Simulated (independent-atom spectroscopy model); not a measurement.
Microprobe k-ratios of Si₃Mo₅

Material: Si₃Mo₅, density 8.261 g/cm³ (from a cell in the Crystallography Open Database). Simulated microprobe data: single-scattering Monte Carlo (8000 tracks, Dirac elastic cross sections, Joy-Luo stopping), k-ratios against notional pure-element standards, absorption on the way out, no fluorescence or Coster-Kronig feeding. H to Be give no line.

Input settings:

```yaml
task: "epma"
elements: ["Si", "Mo"]
counts: [3, 5]
density: 8.261   # g/cm^3
beam_energy: 25.0   # keV
take_off_angle: 40   # deg
```

Beam 25 keV at normal incidence, take-off angle 40°.

```csv
line,mass share (%),k-ratio,k / mass fraction,escaping fraction,mean depth (nm)
Si Kα,14.9,0.113,0.76,0.52,500
Mo Lα,85.1,0.739,0.87,0.61,490
```

Run: 1.3 s of CPU time on 1 thread of Intel(R) Xeon(R) Processor @ 2.60GHz (shared host), peak memory 0.87 GiB. The time includes the standards where they had not yet been cached.
